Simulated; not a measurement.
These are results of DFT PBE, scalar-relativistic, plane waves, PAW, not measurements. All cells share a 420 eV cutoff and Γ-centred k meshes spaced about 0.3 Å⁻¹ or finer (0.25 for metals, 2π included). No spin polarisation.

A search for Ti3H2 relaxed 26 candidates briefly (structure types from databases with the species swapped, cells proposed by chemical analogy and random cells on Wyckoff sites, of up to 10 atoms) and refined the best few, then tested the leader with random kicks and phonons.

The zero of energy is the elements' standard structures at the same level (H₂ as a molecule); no fitted shifts are applied.

Q: What did the search find?

A: Space group C2 (No. 5), monoclinic, a = 5.254 Å, b = 2.938 Å, c = 7.480 Å, β = 95.1°. Ti on a site of symmetry 1 has 1 H at 1.93 Å and 11 Ti at 2.79–3.03 Å; Ti on a site of symmetry 2 is surrounded by 6 H at 1.86–1.90 Å and 10 Ti at 2.94–3.03 Å; H has 4 Ti at 1.86–1.93 Å and 3 H at 2.26–2.34 Å. It came from a cell proposed by chemical analogy (P-3m1), after a further fall when its atoms were moved at random. Its energy over the elements is −0.26 eV/atom, and it has no gap on the mesh. Its phonons show no mode under −5 cm⁻¹ on the q points computed, but dip to 9i cm⁻¹ between them, so its stability is open. With its atoms moved at random it came back.

```
CELL_PARAMETERS angstrom
2.62715 -1.46914 0.00000
2.62715 1.46914 0.00000
-0.66111 0.00000 7.45023
ATOMIC_POSITIONS crystal
Ti 0.22494 0.41809 0.35004
Ti 0.58191 0.77506 0.64996
Ti 0.06872 0.93128 0.00000
H 0.40201 0.28063 0.10059
H 0.71937 0.59799 0.89941
```

It is the lowest that this search found, not a proven ground state; larger cells weren't tried, and a mixture of other phases may lie lower. With hydrogen, zero-point motion can shift formation energies by some tens of meV/atom. The runs of the search kept here took about 90 CPU minutes on Intel(R) Xeon(R) 6975P-C (Granite Rapids), a shared host. Some candidate types were left out of the draw beforehand, so a known form may be missing.
